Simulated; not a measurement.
An input:

Input:
```yaml
crystal:
  lattice:
    - [0.0, 2.3168922927, 2.3168922927]
    - [2.3168922927, 0.0, 2.3168922927]
    - [2.3168922927, 2.3168922927, 0.0]
  atoms:
    - { symbol: S, position: [0.0, 0.0, 0.0] }
    - { symbol: Be, position: [0.5, 0.5, 0.5] }
kpoints:
  mp_grid: { grid: [10, 10, 10] }
  band_path:
    path:
      - [[0.0, 0.0, 0.0], [0.5, 0.0, 0.5], [0.625, 0.25, 0.625]]  # Γ-X-U
      - [[0.375, 0.375, 0.75], [0.0, 0.0, 0.0], [0.5, 0.5, 0.5], [0.5, 0.25, 0.75], [0.5, 0.0, 0.5]]  # K-Γ-L-W-X
      - [VBM, CBM]
    npoints: 18
hamiltonian:
  xc: r2scan
  pseudopotentials: { paw: { folder: ./paw }, kind: paw }
scf:
  n_extra_bands: 8
  convergence: { dr2_threshold: 0.0000000001 }
  occupations: { method: fixed }
checkpoint: { write: static.run }
output:
  forces: true
  stress: true
  eigenvalues: true
  cutoff_correction: 700 eV
  dos:
    e_range: [-15.0, 12.0]
    de: 0.05
    nscf_kmesh: { grid: [16, 16, 16] }
    projected: { site_lists: { cell: [Be, S] } }
```

Question: How many symmetry operations and irreducible k-points will the run report?

Answer: 48 operations, 47 of 1000 k-points.

Question: With a cutoff of 500 eV, how many plane waves at Γ?

Answer: 609.

It took around 15 core-seconds (rough) on shared server cores.

Space group Fm-3m (rock salt). The start of the workflow was typed in or built on a structure type; neither database checked (COD, Materials Project) lists it. COD files the formula under space group No. 216, so this cell is another polymorph or a model. Its standing as an ambient phase is unchecked. The cell was relaxed with r²SCAN under the symmetry of its start; its stability against distortions is not shown here.

Potentials: the earlier of the program's two PAW sets. The files were generated under PBE; for other functionals the program regenerates the frozen cores, and for LDA and PBEsol the local potential too.

The program is a plane-wave DFT code.
